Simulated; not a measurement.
Given:

NbC₂:
```yaml
crystal:
  lattice:
    - [-1.57858, 1.57858, 2.93041]
    - [1.57858, -1.57858, 2.93041]
    - [1.57858, 1.57858, -2.93041]
  atoms:
    - { symbol: Nb, position: [0.00000, 0.00000, 0.00000] }
    - { symbol: C, position: [0.61664, 0.61664, 0.00000] }
    - { symbol: C, position: [0.38336, 0.38336, 0.00000] }
```

This is the PBEsol-relaxed structure.

**Question.** All from DFT-PBEsol with PAW potentials, unless another level is named. Predict the electronic character.

**Answer.** metallic (no gap).

**Question.** Give the formation energy from the elements (no fitted shifts).

**Answer.** 0.41 eV/atom.

**Question.** What about the density of states at the Fermi level?

**Answer.** 0.40 states/eV per atom (mean over ±0.08 eV).

**Question.** Predict the gap with spin–orbit coupling.

**Answer.** none (metallic).

Space group I4/mmm (MoSi2 or CaC2 type). The start of the workflow was typed in or built on a structure type; neither database checked (COD, Materials Project) lists it. Whether it is the stable phase at ambient conditions was not checked. The cell was relaxed with PBEsol under the symmetry of its start; of distortions, only those at the zone centre were tested. The run is not spin-polarised. The volume moved by -30 % from the start of the relaxation. Its formation energy is positive at this level, so the cell may be metastable or incomplete. The references are the lowest solids computed at this level, not always the standard phases. Spin–orbit coupling is left out wherever it is not named.

Potentials: the earlier of the program's two PAW sets. The files were generated under PBE; for other functionals the program regenerates the frozen cores, and for LDA and PBEsol the local potential too.
